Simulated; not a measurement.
**Polymorphs of Sm2Sb**

Theory: DFT PBE, scalar-relativistic, plane waves, PAW, and for the lanthanide a 4f-in-core norm-conserving potential. Settings: cutoff 690 eV, Γ-centred meshes spaced at most about 0.3 Å⁻¹, and about 0.25 Å⁻¹ or finer for metals (2π included), Gaussian smearing. No spin polarisation.

Formation energies are uncorrected and refer to the elements' standard structures at the same level.

These are static total energies at zero pressure. The comparison covers the computed candidates alone. Spin–orbit coupling, which can matter for Sb, is left out.

Invented guesses were relaxed alike, and ends that match in structure were merged. ΔE counts from the first row. Coordination counts Sb atoms around Sm (those within 1.25 times the shortest such distance or 1.15 times the sum of covalent radii, 1.27 where that leaves under three; a slash parts the counts of unlike sites). The ends were matched against large subsets of the Crystallography Open Database and the Materials Project, so a missing match doesn't prove that a structure is unreported.

```json
{"#": "1", "reached from": "CoSi2 type (Fm-3m)", "type and space group": "anti-fluorite, Fm-3m (No. 225)", "atoms": "3", "Å³/atom": "32.5", "coordination": "Sm 4", "ΔE (meV/atom)": "0", "gap on mesh (eV)": "0.00", "in databases": "no match"}
{"#": "2", "reached from": "TiBr2 type (P-3m1)", "type and space group": "anti-cadmium iodide, P-3m1 (No. 164)", "atoms": "3", "Å³/atom": "35.2", "coordination": "Sm 3", "ΔE (meV/atom)": "96", "gap on mesh (eV)": "0.00", "in databases": "no match"}
{"#": "3", "reached from": "TmCo2 type (Fd-3m)", "type and space group": "cubic Laves (C15), Fd-3m (No. 227)", "atoms": "6", "Å³/atom": "29.6", "coordination": "Sm 6", "ΔE (meV/atom)": "506", "gap on mesh (eV)": "0.00", "in databases": "no match"}
{"#": "4", "reached from": "Cu2Se type (F-43m)", "type and space group": "F-43m (No. 216)", "atoms": "3", "Å³/atom": "34.1", "coordination": "Sm 4/6", "ΔE (meV/atom)": "743", "gap on mesh (eV)": "0.00", "in databases": "no match"}
```

The lowest: Space group Fm-3m (No. 225), cubic, a = 7.307 Å. Sm has 4 Sb at 3.16 Å and 6 Sm at 3.65 Å; around Sb lie 8 Sm at 3.16 Å. Its energy over the elements is −0.63 eV/atom. It lies below the elements, which doesn't yet make it stable against other compounds or structures. An observed structure of this formula, if there is one, may be missing.

```cif
data_structure
_symmetry_space_group_name_H-M 'P 1'
_symmetry_Int_Tables_number 1
_cell_length_a 5.1670
_cell_length_b 5.1670
_cell_length_c 5.1670
_cell_angle_alpha 60.000
_cell_angle_beta 60.000
_cell_angle_gamma 60.000
_cell_volume 97.54
loop_
_atom_site_label
_atom_site_type_symbol
_atom_site_fract_x
_atom_site_fract_y
_atom_site_fract_z
_atom_site_occupancy
Sm1 Sm 0.25000 0.25000 0.25000 1
Sm2 Sm 0.75000 0.75000 0.75000 1
Sb1 Sb 0.00000 0.00000 0.00000 1
```

The second: Space group P-3m1 (No. 164), trigonal, a = 4.210 Å, c = 6.877 Å. Sm has 3 Sb at 3.08 Å, 3 Sm at 3.95 Å, 6 Sm at 4.21 Å and 3 Sm at 4.48 Å; Sb has 6 Sm at 3.08 Å. Counting Sb atoms around Sm, the first has Sm 4 and the second has Sm 3. Cells relaxed within their symmetry can be saddle points. Some types were kept out of the candidates beforehand, so the set may lack a known form.

The lanthanide is trivalent by construction, without f bands, f moments or other valences. The reference runs of the other elements, and any phases without the lanthanide, used 420 eV, which shifts energies against them by under 10 meV/atom. The lanthanide's reference is the lowest of its hcp, dhcp and fcc cells.
